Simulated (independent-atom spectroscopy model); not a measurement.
Calculated for a thin film: kinematic factor at the mean atomic weight, Rutherford cross section in the laboratory frame with L'Ecuyer screening, area = atoms × cross section. Energy loss, isotope splitting and nuclear resonances are left out, resolution is ideal, and atoms about as light as the ion give no peak. Conditions: 2 MeV ⁴He ions, scattering angle 170°.

Q: Which composition gives this spectrum?

```
energy (keV)  relative intensity
         725                 2.4
        1781                45.8
        1854               100.0
```

In this model the signal per atom, relative to the largest, is 0.00833 for the peak at 725, 0.458 for the peak at 1781, 1.00 for the peak at 1854.

A. Ba₄Bi₂O
B. Ba₈Bi₄O₁₇
C. Ba₆Bi₆O₁₇
D. Ba₄Bi₃O₁₁

A: C. Assignments: 725 O, 1781 Ba, 1854 Bi. Intensity over signal per atom gives O 2.4/0.00833 ≈ 280, Ba 45.8/0.458 ≈ 100, Bi 100.0/1.00 ≈ 100, in the ratio 17 : 6 : 6.
